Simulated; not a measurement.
**Structures of In2Hg: which is lowest?**

Plane-wave DFT with scalar-relativistic PAW potentials, cutoff 420 eV, Γ-centred meshes chosen by cell and gap, Gaussian smearing with energies taken to zero width. Every cell was relaxed (cell and atoms) in a run of its own, within the symmetry of its start. Functional: PBE.

Relaxed structures (starts from databases or built by putting these elements on another compound's sites):
A. P6/mmm, 3 atoms in the computed cell, a = 5.465 Å, c = 3.192 Å; sites (symmetry × multiplicity) In -6m2 × 2, Hg 6/mmm × 1; start: built
B. Fm-3m, 3 atoms in the computed cell, a = 7.049 Å; sites (symmetry × multiplicity) In -43m × 8, Hg m-3m × 4; start: built

**Question.** Rank them by energy. Could pressure change the order?

**Answer.**
| structure | group | E − E(lowest) (meV/atom) | V (Å³/atom) | gap on mesh (eV) |
| --- | --- | --- | --- | --- |
| B | Fm-3m | 0.0 | 29.19 | 0.00 |
| A | P6/mmm | 24.1 | 27.52 | 0.00 |

B is lowest, 24 meV/atom under A. A is denser by 1.67 Å³/atom, so pressure favours it: ΔE/ΔV, with ΔE in eV and 1 eV/Å³ = 160.2 GPa, gives about 2.3 GPa for equal enthalpy if both cells were rigid, a rough figure since the two compress differently. Other structures may lie lower than all of these, and vibrations aren't counted.

Spin-orbit coupling is left out, which matters for the bands of heavy elements.

Time and hardware: of two timed runs behind this (PBE cell relaxation; inputs of 3 atoms), the shorter needed 13 s of wall time and the longer 3 min, on one thread of Arm Neoverse V1 (where recorded). Launch command of the longer: `dft run input.yaml --threads 1 --pin off --max-ram 2560MiB --backend cpu --events-out ev --progress --plain --runs-dir out`. Some hosts were shared, and the program was a development build.
